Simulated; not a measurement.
With DFT-LDA with PAW potentials, BN in the hexagonal phase (P6_3/mmc; B on 4f, N on 4f) relaxes to a = 2.488 Å, c = 13.643 Å. B has 3 nearest neighbours from 1.44 Å (trigonal planar); N has 3 nearest neighbours from 1.44 Å (trigonal planar). Its formation energy from the elements is -1.46 eV/atom, with no fitted shifts.

It is gapped at this level: 3.68 eV (indirect). The valence maximum lies on the K–Γ line, 5 % of the way from K and the conduction minimum at M (3 equivalent valleys). The electron mass is 0.24, 0.83, 2.6 mₑ (principal values). The hole mass is 0.60, 2.6, 5.5 mₑ (principal values).

Perturbation theory gives ε∞ = 4.74 (xx = yy), 2.56 (zz). Born charges are B +2.03, N -2.03 e. The phonon dispersion is unstable, down to 30i cm⁻¹. Without the LO–TO term the highest mode at Γ lies at 1387 cm⁻¹.

The cell is a constructed one: a structure type filled with these elements. Its sites differ from those of the usual phase in this space group: another stacking or structure type. The LDA relaxation kept the symmetry of its start; phonons show weakly imaginary modes. The volume moved by 53 % from the start of the relaxation. A crystal of weakly bound layers computed without a dispersion correction: the cell and the soft elastic constants depend strongly on that. The references are the lowest solids computed at this level, not always the standard phases (solids in place of the gases).

Potentials: the later of the program's two PAW sets.
